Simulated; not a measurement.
CsSbF6 in space group R-3 (No. 148; Cs on 3b, Sb on 3a, F on 18f) at seven volumes, r²SCAN (plane waves, PAW), shape and atoms relaxed at each. One row is withheld.

```tsv
V (Å³/atom)	P (GPa)	gap on the k-mesh (eV)
16.476	1.91	6.40
17.019	1.09	6.40
17.562	0.51	6.40
18.105	0.00	6.39
18.648	-0.38	6.38
19.192	?	?
19.735	-0.90	6.33
```

**Question.** Fit the shown pressures and predict the withheld one.

**Answer.** P = (3/2)B₀(x^(7/2) − x^(5/2))[1 + (3/4)(B′ − 4)(x − 1)] with x = (V₀/V)^(2/3). Least squares on the six rows gives V₀ = 18.108 Å³/atom, B₀ = 14.4 GPa, B′ = 7.28. At V = 19.192, x = 0.9620 and P = -0.68 GPa. The run itself gave -0.70 GPa.

**Question.** Do the same for the gap.

**Answer.** A parabola in y = ln(V/V₀) gives E_g = 6.39 + (-0.4)y + (-3)y² eV; at y = 0.0581 that is 6.36 eV. The run gave 6.36 eV.

The workflow started from a Materials Project entry (that database holds measured and hypothetical structures alike); the Crystallography Open Database files this formula in space group No. 148, but the cells were not matched. Whether it is the stable phase at ambient conditions was not checked. The r²SCAN relaxation kept the symmetry of its start; whether a distortion lowers the energy is not shown. Spin–orbit coupling is left out wherever it is not named.

Potentials: the later of the program's two PAW sets.
